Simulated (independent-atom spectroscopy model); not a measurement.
**Neutron scattering length density of YbNi₂B₂C**

Material: YbNi₂B₂C, density 8.356 g/cm³ (from a DFT-relaxed cell). Computed from tabulated neutron scattering lengths and cross sections; absorption goes as the wavelength, and magnetic scattering is left out.

Wavelength 4.75 Å.

| Property | Result |
| --- | --- |
| Scattering length density | 7.80 × 10⁻⁶ Å⁻² |
| Absorption coefficient | 64.7 cm⁻¹ |
| Incoherent coefficient | 0.276 cm⁻¹ |
| N × coherent cross section (no crystal structure) | 0.911 cm⁻¹ |
| 1/e length, absorption and incoherent | 0.154 mm |
| X-ray scattering length density at Cu Kα (rₑNΣf₁, Henke) | 56.3 × 10⁻⁶ Å⁻² |
